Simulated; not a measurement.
Input file for the program:

Input:
```yaml
crystal:
  lattice:
    - [8.1928719561, 0.0, 0.0]
    - [0.0, 13.1651919209, 0.0]
    - [-4.9028258035, 0.0, 7.73236924]
  atoms:
    - { symbol: S, position: [0.6489907583, 0.654459626, 0.3214550215] }
    - { symbol: S, position: [0.3510092417, 0.345540374, 0.6785449785] }
    - { symbol: S, position: [0.3510092417, 0.654459626, 0.1785449785] }
    - { symbol: S, position: [0.6489907583, 0.345540374, 0.8214550215] }
    - { symbol: S, position: [0.8132800157, 0.4205805322, 0.337102747] }
    - { symbol: S, position: [0.1867199843, 0.5794194678, 0.662897253] }
    - { symbol: S, position: [0.1867199843, 0.4205805322, 0.162897253] }
    - { symbol: S, position: [0.8132800157, 0.5794194678, 0.837102747] }
    - { symbol: S, position: [0.7453475391, 0.5566451439, 0.2084557235] }
    - { symbol: S, position: [0.2546524609, 0.4433548561, 0.7915442765] }
    - { symbol: S, position: [0.2546524609, 0.5566451439, 0.2915442765] }
    - { symbol: S, position: [0.7453475391, 0.4433548561, 0.7084557235] }
    - { symbol: S, position: [0.5852783322, 0.3221460894, 0.1994354328] }
    - { symbol: S, position: [0.4147216678, 0.6778539106, 0.8005645672] }
    - { symbol: S, position: [0.4147216678, 0.3221460894, 0.3005645672] }
    - { symbol: S, position: [0.5852783322, 0.6778539106, 0.6994354328] }
    - { symbol: S, position: [0.0808355865, 0.2057360063, 0.8828987127] }
    - { symbol: S, position: [0.9191644135, 0.7942639937, 0.1171012873] }
    - { symbol: S, position: [0.9191644135, 0.2057360063, 0.6171012873] }
    - { symbol: S, position: [0.0808355865, 0.7942639937, 0.3828987127] }
    - { symbol: S, position: [0.246749876, 0.9713690184, 0.0274702355] }
    - { symbol: S, position: [0.753250124, 0.0286309816, 0.9725297645] }
    - { symbol: S, position: [0.753250124, 0.9713690184, 0.4725297645] }
    - { symbol: S, position: [0.246749876, 0.0286309816, 0.5274702355] }
    - { symbol: S, position: [0.310848879, 0.108864241, 0.963942568] }
    - { symbol: S, position: [0.689151121, 0.891135759, 0.036057432] }
    - { symbol: S, position: [0.689151121, 0.108864241, 0.536057432] }
    - { symbol: S, position: [0.310848879, 0.891135759, 0.463942568] }
    - { symbol: S, position: [0.148856521, 0.8745523242, 0.8209603408] }
    - { symbol: S, position: [0.851143479, 0.1254476758, 0.1790396592] }
    - { symbol: S, position: [0.851143479, 0.8745523242, 0.6790396592] }
    - { symbol: S, position: [0.148856521, 0.1254476758, 0.3209603408] }
kpoints:
  mp_grid: { grid: [4, 2, 4] }
hamiltonian:
  xc: r2scan
  dispersion: d4
  pseudopotentials: { paw: { folder: ./paw }, kind: paw }
scf:
  occupations: { method: gaussian, width: 0.01 }
relax:
  f_tol: 0.01
  max_steps: 60
  cell: { stress_tol: 0.008 }
output: { eigenvalues: true }
```

Output (shortened):

```
Pseudopotential: S, paw, valence charge 6
Functional definition: r2SCAN
Crystal: 32 atoms, lattice volume = 834.019 Å³
Basis set: ecut = 500 eV, 21193 PW (Γ), exchange–correlation on 240×400×288 points (64 copies of the dense FFT grid, shifted against one another)
Bands: 128, of which v1, the nominal top of the filled ones, is band 96 counted from 1 (95 counted from 0)
Symmetry: 4 space group operations
Space group: P2/c (ITA 13), of the structure as read, at distance tolerance 9.4e-5 Å
k-points: 20 of 32
SCF 1 converged in 9 iterations: F = -28989.090824 eV  dr2 = 3.54e-8
relax step   1: F+E_penalty+E_count = -28989.09082354 eV  Δ(F+E_penalty+E_count) = +0.000e0 eV  max|allowed force component| = 5.611e-3 eV/Å  Δτ_max = 0.0000 Å  P = +0.000 GPa  Ω = 834.019 Å³  (9 SCF iters, dr2 threshold 1.00e-7 eV, accepted)
Crystal: 32 atoms, lattice volume = 833.490 Å³
Basis set: ecut = 500 eV, 21167 PW (Γ), exchange–correlation on 240×400×288 points (64 copies of the dense FFT grid, shifted against one another)
SCF 2 converged in 8 iterations: F = -28989.090880 eV  dr2 = 2.91e-11
relax step   2: F+E_penalty+E_count = -28989.09088029 eV  Δ(F+E_penalty+E_count) = -5.675e-5 eV  max|allowed force component| = 5.455e-3 eV/Å  Δτ_max = 0.0044 Å  P = +0.002 GPa  Ω = 833.490 Å³  energy of the carried Pulay correction = +5.392e-5 eV  (8 SCF …
Crystal: 32 atoms, lattice volume = 833.597 Å³
Basis set: ecut = 500 eV, 21171 PW (Γ), exchange–correlation on 240×400×288 points (64 copies of the dense FFT grid, shifted against one another)
SCF 3 converged in 7 iterations: F = -28989.090923 eV  dr2 = 1.56e-10
relax step   3: F+E_penalty+E_count = -28989.09092308 eV  Δ(F+E_penalty+E_count) = -4.279e-5 eV  max|allowed force component| = 2.445e-3 eV/Å  Δτ_max = 0.0039 Å  P = +0.001 GPa  Ω = 833.597 Å³  energy of the carried Pulay correction = +4.285e-5 eV  (7 SCF …
Crystal: 32 atoms, lattice volume = 833.597 Å³
Basis set: ecut = 500 eV, 21171 PW (Γ), exchange–correlation on 240×384×288 points (64 copies of the dense FFT grid, shifted against one another)
SCF 4 converged in 6 iterations: F = -28989.090884 eV  dr2 = 5.98e-12
relax step   4: F+E_penalty+E_count = -28989.09088439 eV  Δ(F+E_penalty+E_count) = +3.869e-5 eV  max|allowed force component| = 2.443e-3 eV/Å  Δτ_max = 0.0000 Å  P = +0.001 GPa  Ω = 833.597 Å³  stress off target by 2.76e-3 GPa  SCF on the basis re-selected at …
SCF converged after 6 iterations
Stability not checked: this state was not tested for a lower state beside it, because too few of the mixer's solves of this state at the end of the SCF gave a …
Free energy (F): -28989.090884 eV
Harris-Foulkes:  -28989.090884 eV  (|F-HF|=0.00e0)
Internal energy: -28989.090884 eV  (E = F + TS)
E sigma→0 (E₀):  -28989.090884 eV
Fermi energy:    3.795896 eV
--- Per-component energies (eV) ---
  E_band       = -757.995734
  E_kinetic    = 3346.000198
  E_local      = -6026.467128  (includes V_loc(G=0)·N_el)
  E_nonlocal   = 1103.878644
  E_hartree    = 1913.442526
  E_xc         = -2663.436672
  E_vxc        = -2829.886225  (∫ρ·V_xc dr)
  E_paw        = -19745.530634  (= ΣΔE_a)
  E_vpaw       = -323.564580  (= ΣTr[D̂ρ^β])
  E_aug_tail   = -0.000002  (compensation charges beyond the density's cutoff)
  E_vtau       = 145.158360  (kinetic-family band-sum trace: ∫τ·v_τ [+ j·A + Jᵃ·Aᵃ] dr)
  E_ewald      = -6910.314720
  E_disp       = -3.150562  (pairwise vdW)
  E_core_change = -3.512535  (= ΣΔE_core)
  E_smearing   =  0.000000  (= −TS)
  E_closure    =  0.000000  (closes the sum)
  Σ components = -28989.090884   (vs F -28989.090884, Δ=0.00e0)
--- Forces (eV/Å), atoms counted from 1 ---
  atom   1  S      0.00134564    -0.00034743    -0.00012083
  atom   2  S     -0.00134564     0.00034743     0.00012083
  atom   3  S     -0.00134564    -0.00034743     0.00012083
  atom   4  S      0.00134564     0.00034743    -0.00012083
  atom   5  S      0.00037942     0.00061509    -0.00020089
  atom   6  S     -0.00037942    -0.00061509     0.00020089
  atom   7  S     -0.00037942     0.00061509     0.00020089
  atom   8  S      0.00037942    -0.00061509    -0.00020089
  atom   9  S      0.00068456     0.00041200    -0.00040186
  atom  10  S     -0.00068456    -0.00041200     0.00040186
  atom  11  S     -0.00068456     0.00041200     0.00040186
  atom  12  S      0.00068456    -0.00041200    -0.00040186
  atom  13  S     -0.00147796    -0.00060132     0.00059664
  atom  14  S      0.00147796     0.00060132    -0.00059664
  atom  15  S      0.00147796    -0.00060132    -0.00059664
  atom  16  S     -0.00147796     0.00060132     0.00059664
  atom  17  S      0.00038876     0.00107705     0.00042747
  atom  18  S     -0.00038876    -0.00107705    -0.00042747
  atom  19  S     -0.00038876     0.00107705    -0.00042747
  atom  20  S      0.00038876    -0.00107705     0.00042747
  atom  21  S     -0.00095382     0.00244255     0.00038639
  atom  22  S      0.00095382    -0.00244255    -0.00038639
  atom  23  S      0.00095382     0.00244255    -0.00038639
  atom  24  S     -0.00095382    -0.00244255     0.00038639
  atom  25  S     -0.00092527    -0.00128185     0.00032124
  atom  26  S      0.00092527     0.00128185    -0.00032124
  atom  27  S      0.00092527    -0.00128185    -0.00032124
  atom  28  S     -0.00092527     0.00128185     0.00032124
  atom  29  S     -0.00201874    -0.00187571    -0.00139130
  atom  30  S      0.00201874     0.00187571     0.00139130
  atom  31  S      0.00201874    -0.00187571     0.00139130
  atom  32  S     -0.00201874     0.00187571    -0.00139130
  max |Σ_I F_I| component: 4.34e-19 eV/Å
--- Stress (GPa, compression-positive) ---
        0.001655       0.000000      -0.001690
        0.000000       0.000241       0.000000
       -0.001689       0.000000       0.000172
  P = ⅓ Tr σ = 0.0007 GPa (0.007 kbar)
--- Band table (eV; the first three rows and the last of 20) ---
  k-point 0: bands = ["-14.6169", "-14.4839", "-14.4301", "-14.3789", "-13.7432", "-13.6565", "-13.6120", "-13.6007", "-13.5937", "-13.5533", "-13.5414", "-13.5319", "-11.4231", "-11.4097", "-11.4027", "-11.3886", "-11.3799", "-11.3407", "-11.3323", …
  k-point 1: bands = ["-14.5858", "-14.4695", "-14.4453", "-14.4026", "-13.7323", "-13.6471", "-13.6415", "-13.6026", "-13.5897", "-13.5532", "-13.5528", "-13.5391", "-11.4350", "-11.4104", "-11.4009", "-11.3650", "-11.3542", "-11.3432", "-11.3300", …
  k-point 2: bands = ["-14.5107", "-14.5107", "-14.4376", "-14.4376", "-13.6982", "-13.6982", "-13.6144", "-13.6144", "-13.5787", "-13.5787", "-13.5505", "-13.5505", "-11.4312", "-11.4312", "-11.3706", "-11.3706", "-11.3390", "-11.3390", "-11.3004", …
  k-point 19: bands = ["-14.5132", "-14.5132", "-14.4306", "-14.4306", "-13.6704", "-13.6704", "-13.6265", "-13.6265", "-13.5991", "-13.5991", "-13.5560", "-13.5560", "-11.4349", "-11.4349", "-11.3847", "-11.3847", "-11.3271", "-11.3271", "-11.2861", …
--- Relaxed structure (3 steps of the walk, 3 accepted, 1 SCFs on fresh bases) ---
  F+E_penalty+E_count = -28989.09088439 eV   max|allowed force component| = 2.443e-3 eV/Å   (the final SCF, on the basis selected at the relaxed cell)
  cell:  # Å, volume = 833.5971 Å³
    - [8.193308658107492, 0.0, -0.0002480297993329691]
    - [0.0, 13.160429057536554, 0.0]
    - [-4.903321225848047, 0.0, 7.730991385513805]
  atoms:
    - { symbol: S, position: [0.6490042700906198, 0.654561125400335, 0.32150663549669084] }
    - { symbol: S, position: [0.35099572990938005, 0.34543887459966505, 0.6784933645033088] }
    - { symbol: S, position: [0.35099572990938027, 0.654561125400335, 0.17849336450330902] }
    - { symbol: S, position: [0.6490042700906197, 0.34543887459966505, 0.8215066354966909] }
    - { symbol: S, position: [0.8132931672277071, 0.42056511068873204, 0.33708952051802094] }
    - { symbol: S, position: [0.18670683277229275, 0.579434889311268, 0.6629104794819789] }
    - { symbol: S, position: [0.18670683277229277, 0.42056511068873204, 0.1629104794819789] }
    - { symbol: S, position: [0.813293167227707, 0.579434889311268, 0.8370895205180208] }
    - { symbol: S, position: [0.7451975195043514, 0.5566832054030766, 0.20839623460545206] }
    - { symbol: S, position: [0.25480248049564835, 0.44331679459692347, 0.7916037653945478] }
    - { symbol: S, position: [0.25480248049564835, 0.5566832054030766, 0.2916037653945478] }
    - { symbol: S, position: [0.7451975195043514, 0.44331679459692347, 0.708396234605452] }
    - { symbol: S, position: [0.5852564906954643, 0.3220966362222531, 0.1994211164507098] }
    - { symbol: S, position: [0.4147435093045358, 0.677903363777747, 0.80057888354929] }
    - { symbol: S, position: [0.41474350930453585, 0.3220966362222531, 0.30057888354929013] }
    - { symbol: S, position: [0.5852564906954641, 0.677903363777747, 0.6994211164507097] }
    - { symbol: S, position: [0.08091235904977284, 0.20569855007624863, 0.8829352837979567] }
    - { symbol: S, position: [0.9190876409502268, 0.7943014499237514, 0.11706471620204292] }
    - { symbol: S, position: [0.9190876409502268, 0.20569855007624863, 0.617064716202043] }
    - { symbol: S, position: [0.08091235904977295, 0.7943014499237514, 0.3829352837979569] }
    - { symbol: S, position: [0.2468147038829643, 0.971366291932501, 0.027711623394628564] }
    - { symbol: S, position: [0.7531852961170356, 0.028633708067499052, 0.9722883766053713] }
    - { symbol: S, position: [0.7531852961170356, 0.971366291932501, 0.4722883766053713] }
    - { symbol: S, position: [0.24681470388296428, 0.028633708067499052, 0.5277116233946285] }
    - { symbol: S, position: [0.31101311055742037, 0.10883627481867787, 0.9640730378767963] }
    - { symbol: S, position: [0.6889868894425796, 0.8911637251813221, 0.03592696212320345] }
    - { symbol: S, position: [0.6889868894425795, 0.10883627481867787, 0.5359269621232033] }
    - { symbol: S, position: [0.3110131105574204, 0.8911637251813221, 0.4640730378767965] }
    - { symbol: S, position: [0.14885238528596995, 0.8745612183265467, 0.8210689883387794] }
    - { symbol: S, position: [0.85114761471403, 0.12543878167345332, 0.17893101166122038] }
    - { symbol: S, position: [0.8511476147140298, 0.8745612183265467, 0.6789310116612202] }
    - { symbol: S, position: [0.14885238528596995, 0.12543878167345332, 0.32106898833877945] }
```

Cost: about 26 core-minutes (a rough figure) on shared cores.

The first step of the workflow began from a Materials Project structure, measured or hypothetical; the Crystallography Open Database files this formula in space group No. 13, but the cells were not matched. It is not the phase usual at ambient conditions (space group No. 70). The r²SCAN+D4 relaxation kept the symmetry of its start; whether a distortion lowers the energy is not shown.

Potentials: the earlier of the program's two PAW sets. The files were generated under PBE; for other functionals the program regenerates the frozen cores, and for LDA and PBEsol the local potential too.

The program is a plane-wave DFT code.
